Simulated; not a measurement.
Input file for the program:

Input:
```yaml
crystal:
  lattice:
    - [9.0118260168, 0.0, 0.0]
    - [-4.5059130084, 7.804470265, 0.0]
    - [0.0, 0.0, 6.726939654]
  atoms:
    - { symbol: La, position: [0.0, 0.7712033103, 0.25] }
    - { symbol: La, position: [0.0, 0.2287966897, 0.75] }
    - { symbol: La, position: [0.2287966897, 0.0, 0.75] }
    - { symbol: La, position: [0.7712033103, 0.0, 0.25] }
    - { symbol: La, position: [0.2287966897, 0.2287966897, 0.25] }
    - { symbol: La, position: [0.7712033103, 0.7712033103, 0.75] }
    - { symbol: La, position: [0.6666666667, 0.3333333333, 0.0] }
    - { symbol: La, position: [0.3333333333, 0.6666666667, 0.0] }
    - { symbol: La, position: [0.3333333333, 0.6666666667, 0.5] }
    - { symbol: La, position: [0.6666666667, 0.3333333333, 0.5] }
    - { symbol: Ge, position: [0.0, 0.3989970156, 0.25] }
    - { symbol: Ge, position: [0.0, 0.6010029844, 0.75] }
    - { symbol: Ge, position: [0.6010029844, 0.0, 0.75] }
    - { symbol: Ge, position: [0.3989970156, 0.0, 0.25] }
    - { symbol: Ge, position: [0.6010029844, 0.6010029844, 0.25] }
    - { symbol: Ge, position: [0.3989970156, 0.3989970156, 0.75] }
    - { symbol: O, position: [0.0, 0.0, 0.0] }
    - { symbol: O, position: [0.0, 0.0, 0.5] }
kpoints:
  mp_grid: { grid: [6, 6, 6] }
basis: { xc_grid: 2 }
hamiltonian:
  xc: pbe
  pseudopotentials: { kind: paw }
scf:
  occupations: { method: gaussian, width: 0.05 }
relax:
  f_tol: 0.01
  max_steps: 60
  cell: { stress_tol: 0.008 }
output: { eigenvalues: true }
```

Output (shortened):

```
Pseudopotential: La, paw, valence charge 11
Pseudopotential: Ge, paw, valence charge 14
Pseudopotential: O, paw, valence charge 6
Functional definition: PBE
Crystal: 18 atoms, lattice volume = 473.123 Å³
Basis set: ecut = 420 eV, 9239 PW (Γ), exchange–correlation on 128×128×90 points (8 copies of the dense FFT grid, shifted against one another)
Bands: 124, of which v1, the nominal top of the filled ones, is band 103 counted from 1 (102 counted from 0)
Symmetry: 24 space group operations
Space group: P63/mcm (ITA 193), of the structure as read, at distance tolerance 7.8e-5 Å
k-points: 28 of 216
SCF 1 converged in 9 iterations: F = -89423.322969 eV  dr2 = 4.60e-8
relax step   1: F+E_penalty+E_count = -89423.32296915 eV  Δ(F+E_penalty+E_count) = +0.000e0 eV  max|allowed force component| = 1.343e-2 eV/Å  Δτ_max = 0.0000 Å  P = -0.012 GPa  Ω = 473.123 Å³  (9 SCF iters, dr2 threshold 1.00e-7 eV, accepted)
Crystal: 18 atoms, lattice volume = 472.944 Å³
Basis set: ecut = 420 eV, 9215 PW (Γ), exchange–correlation on 128×128×90 points (8 copies of the dense FFT grid, shifted against one another)
SCF 2 converged in 8 iterations: F = -89423.322849 eV  dr2 = 5.46e-9
relax step   2: F+E_penalty+E_count = -89423.32284914 eV  Δ(F+E_penalty+E_count) = +1.200e-4 eV  max|allowed force component| = 3.163e-2 eV/Å  Δτ_max = 0.0041 Å  P = +0.037 GPa  Ω = 472.944 Å³  energy of the carried Pulay correction = +6.667e-5 eV  (8 SCF …
Crystal: 18 atoms, lattice volume = 473.058 Å³
SCF 3 converged in 11 iterations: F = -89423.323113 eV  dr2 = 2.65e-13
relax step   3: F+E_penalty+E_count = -89423.32311263 eV  Δ(F+E_penalty+E_count) = -1.435e-4 eV  max|allowed force component| = 1.177e-3 eV/Å  Δτ_max = 0.0018 Å  P = +0.004 GPa  Ω = 473.058 Å³  energy of the carried Pulay correction = +2.402e-5 eV  (11 SCF iters, accepted)
Crystal: 18 atoms, lattice volume = 473.058 Å³
SCF 4 converged in 7 iterations: F = -89423.323088 eV  dr2 = 4.84e-13
relax step   4: F+E_penalty+E_count = -89423.32308844 eV  Δ(F+E_penalty+E_count) = +2.419e-5 eV  max|allowed force component| = 1.180e-3 eV/Å  Δτ_max = 0.0000 Å  P = +0.004 GPa  Ω = 473.058 Å³  stress off target by 7.95e-3 GPa  SCF on the basis re-selected at …
SCF converged after 7 iterations
Stability not checked: this state was not tested for a lower state beside it, because too few of the mixer's solves of this state at the end of the SCF gave a …
Free energy (F): -89423.323088 eV
Harris-Foulkes:  -89423.323088 eV  (|F-HF|=0.00e0)
Internal energy: -89423.307325 eV  (E = F + TS)
E sigma→0 (E₀):  -89423.315207 eV
Entropy (-TS):   -0.015763 eV (-0.876 meV/atom)
Fermi energy:    11.433639 eV
--- Per-component energies (eV) ---
  E_band       = -957.527117
  E_kinetic    = 2937.682537
  E_local      = -18319.875143  (includes V_loc(G=0)·N_el)
  E_nonlocal   = 3557.980058
  E_hartree    = 7750.664528
  E_xc         = -1997.182799
  E_vxc        = -2055.199217  (∫ρ·V_xc dr)
  E_paw        = -66596.600702  (= ΣΔE_a)
  E_vpaw       = -2579.450914  (= ΣTr[D̂ρ^β])
  E_aug_tail   = 0.006549  (compensation charges beyond the density's cutoff)
  E_ewald      = -16755.982352
  E_smearing   = -0.015763  (= −TS)
  E_closure    = 0.000000  (closes the sum)
  Σ components = -89423.323088   (vs F -89423.323088, Δ=0.00e0)
--- Forces (eV/Å), atoms counted from 1 ---
  atom   1  La     0.00033642    -0.00058269     0.00000000
  atom   2  La    -0.00033642     0.00058269     0.00000000
  atom   3  La     0.00067284     0.00000000     0.00000000
  atom   4  La    -0.00067284     0.00000000     0.00000000
  atom   5  La     0.00033642     0.00058269     0.00000000
  atom   6  La    -0.00033642    -0.00058269     0.00000000
  atom   7  La     0.00000000     0.00000000     0.00000000
  atom   8  La     0.00000000     0.00000000     0.00000000
  atom   9  La     0.00000000     0.00000000     0.00000000
  atom  10  La     0.00000000     0.00000000     0.00000000
  atom  11  Ge     0.00058980    -0.00102157     0.00000000
  atom  12  Ge    -0.00058980     0.00102157     0.00000000
  atom  13  Ge     0.00117961     0.00000000     0.00000000
  atom  14  Ge    -0.00117961     0.00000000     0.00000000
  atom  15  Ge     0.00058980     0.00102157     0.00000000
  atom  16  Ge    -0.00058980    -0.00102157     0.00000000
  atom  17  O      0.00000000     0.00000000     0.00000000
  atom  18  O      0.00000000     0.00000000     0.00000000
  max |Σ_I F_I| component: 2.39e-18 eV/Å
--- Stress (GPa, compression-positive) ---
        0.007948       0.000000       0.000000
        0.000000       0.007948       0.000000
        0.000000       0.000000      -0.004167
  P = ⅓ Tr σ = 0.0039 GPa (0.039 kbar)
--- Band table (eV; the first three rows and the last of 28) ---
  k-point 0: bands = ["-21.4592", "-21.3670", "-21.3341", "-21.3341", "-21.2960", "-21.2960", "-21.1800", "-21.1751", "-20.9683", "-20.9672", "-12.0096", "-12.0096", "-12.0088", "-12.0085", "-12.0085", "-12.0070", "-12.0028", "-12.0028", "-11.9997", …
  k-point 1: bands = ["-21.4529", "-21.3731", "-21.3316", "-21.3316", "-21.2986", "-21.2986", "-21.1662", "-21.1619", "-20.9828", "-20.9820", "-12.0097", "-12.0097", "-12.0088", "-12.0088", "-12.0088", "-12.0073", "-12.0026", "-12.0026", "-11.9997", …
  k-point 2: bands = ["-21.4359", "-21.3899", "-21.3246", "-21.3246", "-21.3056", "-21.3056", "-21.1283", "-21.1253", "-21.0219", "-21.0219", "-12.0098", "-12.0098", "-12.0093", "-12.0093", "-12.0087", "-12.0079", "-12.0020", "-12.0020", "-12.0003", …
  k-point 27: bands = ["-21.4097", "-21.4097", "-21.3173", "-21.3173", "-21.3173", "-21.3173", "-21.0743", "-21.0743", "-21.0743", "-21.0743", "-12.0095", "-12.0095", "-12.0095", "-12.0095", "-12.0088", "-12.0088", "-12.0011", "-12.0011", "-12.0003", …
--- Relaxed structure (3 steps of the walk, 2 accepted, 1 SCFs on fresh bases) ---
  F+E_penalty+E_count = -89423.32308844 eV   max|allowed force component| = 1.180e-3 eV/Å   (the final SCF, on the basis selected at the relaxed cell)
  cell:  # Å, volume = 473.0583 Å³
    - [9.012807336087413, 0.0, 0.0]
    - [-4.506403668043706, 7.805320112466452, 0.0]
    - [0.0, 0.0, 6.724560198659407]
  atoms:
    - { symbol: La, position: [5.551115123125783e-17, 0.7713367967449283, 0.25] }
    - { symbol: La, position: [1.3877787807814457e-17, 0.22866320325507178, 0.75] }
    - { symbol: La, position: [0.22866320325507175, 0.0, 0.75] }
    - { symbol: La, position: [0.7713367967449282, 0.0, 0.25] }
    - { symbol: La, position: [0.22866320325507178, 0.22866320325507178, 0.25] }
    - { symbol: La, position: [0.7713367967449283, 0.7713367967449283, 0.75] }
    - { symbol: La, position: [0.6666666666666667, 0.3333333333333333, -3.3409558876152446e-52] }
    - { symbol: La, position: [0.3333333333333333, 0.6666666666666667, 6.681911775230489e-52] }
    - { symbol: La, position: [0.3333333333333333, 0.6666666666666667, 0.5] }
    - { symbol: La, position: [0.6666666666666667, 0.3333333333333333, 0.5] }
    - { symbol: Ge, position: [2.7755575615628914e-17, 0.39879435712129124, 0.25] }
    - { symbol: Ge, position: [0.0, 0.6012056428787087, 0.75] }
    - { symbol: Ge, position: [0.6012056428787087, 0.0, 0.75] }
    - { symbol: Ge, position: [0.3987943571212912, 0.0, 0.25] }
    - { symbol: Ge, position: [0.6012056428787087, 0.6012056428787087, 0.25] }
    - { symbol: Ge, position: [0.3987943571212912, 0.39879435712129124, 0.75] }
    - { symbol: O, position: [0.0, 0.0, 4.527839539413356e-72] }
    - { symbol: O, position: [0.0, 0.0, 0.5] }
```

Cost: around 9 core-minutes (rough) on shared cores.

Space group P6_3/mcm. The first step of the workflow began from a Materials Project structure, measured or hypothetical; the Crystallography Open Database copy checked does not list it. Whether it is the stable phase at ambient conditions was not checked. The PBE relaxation kept the symmetry of its start; whether a distortion lowers the energy is not shown. Spin–orbit coupling is left out wherever it is not named.

Potentials: the later of the program's two PAW sets.

The program is a plane-wave DFT code.
